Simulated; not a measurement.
Task: HfB$_{2}$ in space group P6/mmm (No. 191; Hf on 1a, B on 2d) is relaxed with LDA in a plane-wave PAW code. What lattice parameters of the conventional cell result?

Result: a = 3.103 Å, c = 3.422 Å.

Task: Is it a metal or does it have a gap at this level?

Result: No gap at this level.

The LDA relaxation kept the symmetry of its start; of distortions, only those at the zone centre were tested. The run is not spin-polarised. Scalar-relativistic: spin–orbit coupling is off unless named, which matters more the heavier the elements.

Potentials: the later of the program's two PAW sets.
